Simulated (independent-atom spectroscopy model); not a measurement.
X-ray reflectivity of SiO₂ / Cr / Sc / SrTiO₃

Model calculation of the specular X-ray reflectivity by Parratt recursion with Névot-Croce roughness and Henke factors; no beam divergence or background; θ is the grazing angle of incidence, not 2θ. Photon energy 8047.8 eV; layers from the top.

```tsv
layer	density (g/cm³)	thickness (nm)	roughness of its top (nm)
SiO₂	2	31.8	0.33
Cr	6.83	5.72	0.82
Sc	2.6	29.4	0.29
SrTiO₃	5.12	substrate	0.38
```

```tsv
θ (°)	log₁₀ R
0.06	0.00
0.07	0.00
0.08	0.00
0.09	-0.01
0.1	-0.01
0.11	-0.01
0.12	-0.01
0.13	-0.01
0.14	-0.01
0.15	-0.01
0.16	-0.01
0.17	-0.02
0.18	-0.02
0.19	-0.02
0.2	-0.03
0.21	-0.05
0.22	-0.10
0.23	-0.29
0.24	-0.49
0.25	-0.41
0.26	-0.20
0.27	-0.15
0.28	-0.19
0.29	-0.34
0.3	-0.94
0.31	-0.88
0.32	-0.57
0.33	-0.48
0.34	-0.44
0.35	-0.44
0.36	-0.51
0.37	-0.63
0.38	-0.81
0.39	-0.97
0.4	-1.05
0.41	-1.08
0.42	-1.06
0.43	-1.00
0.44	-0.93
0.45	-0.89
```

The reflectivity stays below one half from 0.29° on. Away from its ends the grid shows 3 minima deeper than 0.02 in log₁₀ R, and log₁₀ R is -0.9 at 0.45°.
